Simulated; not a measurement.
MgH₂ (rutile), relaxed and computed with several functionals (plane waves, PAW).

```json
[
 {"functional": "LDA", "V (Å³/atom)": "9.72", "highest Γ mode, no LO–TO term (cm⁻¹)": "1501"},
 {"functional": "PBE", "V (Å³/atom)": "10.25", "highest Γ mode, no LO–TO term (cm⁻¹)": "1463"},
 {"functional": "PBEsol", "V (Å³/atom)": "10.05", "highest Γ mode, no LO–TO term (cm⁻¹)": "1473"},
 {"functional": "r²SCAN", "V (Å³/atom)": "10.04", "highest Γ mode, no LO–TO term (cm⁻¹)": "?"}
]
```

Q: Fit a straight line to ln ω against ln V and predict the withheld value.

A: Least squares on the 3 shown rows: ln ω = -0.49 × ln V + (8.428), with a scatter below 1 %. For r²SCAN this gives 1477. The run itself gave 1517, outside the scatter: the line misses something about this case.

All cells were relaxed under the symmetry of their starts (and spin orders); stability against distortions was not tested throughout.

Potentials: the later of the program's two PAW sets.

The program is a plane-wave DFT code.
